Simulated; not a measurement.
CeO2:
```
CeO2
1.0
    0.00000     2.71868     2.71868
    2.71868     0.00000     2.71868
    2.71868     2.71868     0.00000
Ce O
1 2
Direct
  0.00000   0.00000   0.00000
  0.75000   0.75000   0.75000
  0.25000   0.25000   0.25000
```

This is the r²SCAN-relaxed structure.

Problem. All from the unnamed program at the r²SCAN level (PAW), unless another level is named. Give the bulk modulus (Birch–Murnaghan fit).

Solution. 1910 kbar.

Problem. Next, the highest zone-centre frequency (without LO–TO term)?

Solution. 436 cm⁻¹.

Problem. What about the elastic constants (relaxed ions, GPa)?

Solution. C11 = 364, C12 = 106, C44 = 55.2.

Problem. Give the zero-point energy.

Solution. 55.3 meV/atom.

Space group Fm-3m (fluorite). The r²SCAN relaxation began from an orthorhombic brookite-type cell and turned into fluorite; phonons on a q-mesh show no instability. The workflow began spin-polarised and lost its moments. The volume moved by -22 % from that brookite-type start. The 4f shell is in the valence. No Hubbard U is applied. Scalar-relativistic: spin–orbit coupling is off unless named, which matters more the heavier the elements.

Potentials: the later of the program's two PAW sets.
